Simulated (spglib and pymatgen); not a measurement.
## FeS in P4/nmm

```cif
data_Fe2S2
_chemical_formula_sum 'Fe2 S2'
_space_group_name_H-M_alt 'P4/nmm :1'
_space_group_IT_number 129
_space_group_name_Hall 'P 4ab 2ab -1ab'
_cell_length_a 3.59245
_cell_length_b 3.59245
_cell_length_c 5.26832
_cell_angle_alpha 90.000
_cell_angle_beta 90.000
_cell_angle_gamma 90.000
loop_
_space_group_symop_operation_xyz
  'x, y, z'
  '-y+1/2, x+1/2, z'
  '-x, -y, z'
  'y+1/2, -x+1/2, z'
  'x+1/2, -y+1/2, -z'
  '-y, -x, -z'
  '-x+1/2, y+1/2, -z'
  'y, x, -z'
  '-x+1/2, -y+1/2, -z'
  'y, -x, -z'
  'x+1/2, y+1/2, -z'
  '-y, x, -z'
  '-x, y, z'
  'y+1/2, x+1/2, z'
  'x, -y, z'
  '-y+1/2, -x+1/2, z'
loop_
_atom_site_label
_atom_site_type_symbol
_atom_site_symmetry_multiplicity
_atom_site_Wyckoff_symbol
_atom_site_fract_x
_atom_site_fract_y
_atom_site_fract_z
_atom_site_occupancy
Fe1 Fe 2 a 0.00000 0.00000 0.00000 1
S1 S 2 c 0.50000 0.00000 0.23210 1
```

Task: How many optical modes are there at Γ, of which symmetry, and which show in IR and Raman spectra?

Result: Point group 4/mmm, 4 atoms in the primitive cell, 12 modes. Γ = A1g + B1g + 2Eg + 2A2u + 2Eu. Acoustic: A2u + Eu. IR active: A2u + Eu. Raman active: A1g + B1g + 2Eg. Silent: none. (Labels as in phonopy's character tables, standard setting.)

Structure: Materials Project mp-505531, relaxed with DFT. Analysis: spglib and pymatgen, 0.01 Å.
